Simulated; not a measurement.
ZnCdS₂ in space group P-4m2 (No. 115; Zn on 1d, Cd on 1b, S on 2g) at seven volumes, DFT-LDA with PAW potentials, shape and atoms relaxed at each. One row is withheld.

```json
[
 {"V (Å³/atom)": "19.173", "P (GPa)": "8.89", "gap on the k-mesh (eV)": "1.62"},
 {"V (Å³/atom)": "19.805", "P (GPa)": "5.42", "gap on the k-mesh (eV)": "1.53"},
 {"V (Å³/atom)": "20.437", "P (GPa)": "2.49", "gap on the k-mesh (eV)": "1.45"},
 {"V (Å³/atom)": "21.069", "P (GPa)": "0.00", "gap on the k-mesh (eV)": "1.36"},
 {"V (Å³/atom)": "21.701", "P (GPa)": "-2.11", "gap on the k-mesh (eV)": "1.27"},
 {"V (Å³/atom)": "22.333", "P (GPa)": "-3.90", "gap on the k-mesh (eV)": "1.18"},
 {"V (Å³/atom)": "22.965", "P (GPa)": "?", "gap on the k-mesh (eV)": "?"}
]
```

Q: Fit the shown pressures and predict the withheld one.

A: P = (3/2)B₀(x^(7/2) − x^(5/2))[1 + (3/4)(B′ − 4)(x − 1)] with x = (V₀/V)^(2/3). Least squares on the six rows gives V₀ = 21.069 Å³/atom, B₀ = 76.3 GPa, B′ = 4.48. At V = 22.965, x = 0.9442 and P = -5.42 GPa. The run itself gave -5.41 GPa.

Q: Do the same for the gap.

A: A parabola in y = ln(V/V₀) gives E_g = 1.36 + (-3.0)y + (-2)y² eV; at y = 0.0862 that is 1.09 eV. The run gave 1.10 eV.

The first step of the workflow began from a Materials Project structure, measured or hypothetical; the Crystallography Open Database copy checked does not list it. Whether it is the stable phase at ambient conditions was not checked. The cell was relaxed with LDA under the symmetry of its start; of distortions, only those at the zone centre were tested. Spin–orbit coupling is left out wherever it is not named.

Potentials: the later of the program's two PAW sets.
